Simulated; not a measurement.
## How far is this MnPt from the hull?

These are results of DFT PBE, scalar-relativistic, plane waves, PAW, not measurements. All cells share a 420 eV cutoff and Γ-centred k meshes spaced at most about 0.3 Å⁻¹ (about 0.25 or finer for metals, 2π included). Spin is collinear.

The zero of energy is the elements' standard structures at the same level; no fitted shifts are applied.

All energies are static (0 K, no zero-point motion). These runs have no spin–orbit coupling, which can matter for Pt. The magnetic state reached may not be the lowest.

The competitors are the elements and 4 reference phases of this chemical system (from databases or known types: Mn3Pt, MnPt, MnPt2, MnPt3), relaxed at the same level; other known phases may be missing.

The candidate was reached from: MnSe type (F-43m).

```
CELL_PARAMETERS angstrom
0.00000 2.86875 2.86875
2.86875 0.00000 2.86875
2.86875 2.86875 0.00000
ATOMIC_POSITIONS crystal
Mn 0.00000 0.00000 0.00000
Pt 0.25000 0.25000 0.25000
```

Problem. Is it stable, and against what?

Solution. Not the lowest form: another structure of the same formula lies lower. Its formation energy is 0.743 eV/atom. The lowest competing phase at this composition is this:

```
phase       space group             source  share of atoms  ΔE_f (eV/atom)
 MnPt  P4/mmm (No. 123)  Materials Project          1.0000          -0.314
```

The candidate lies 1.06 eV/atom above this phase. The candidate matches no cell in the subsets of the Crystallography Open Database and the Materials Project at hand. A phase this far over the hull is unlikely to be made. It has the zinc blende type. It carries parallel moments up to 3.8 μB.
